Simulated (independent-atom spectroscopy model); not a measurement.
# Electron backscattering and penetration of SmAl₇Au₃

Material: SmAl₇Au₃, density 7.805 g/cm³ (from a DFT-relaxed cell). Monte Carlo simulation with 6000 electron tracks, free-atom Dirac elastic cross sections and the Joy-Luo stopping power; no straggling, secondaries or channelling.

Beam tilt 45° from the normal.

```tsv
beam (keV)	backscatter coefficient	mean exit energy / beam energy	depth holding 99 % of tracks (nm)	median deposition depth (nm)	radius holding 90 % of exits (nm)
10	0.49	0.77	400	110	230
15	0.50	0.78	750	200	420
30	0.52	0.79	2300	630	1200
```

Run: 1.2 s of CPU time on 1 thread of Intel(R) Xeon(R) Processor @ 2.60GHz (shared host), peak memory 0.87 GiB.
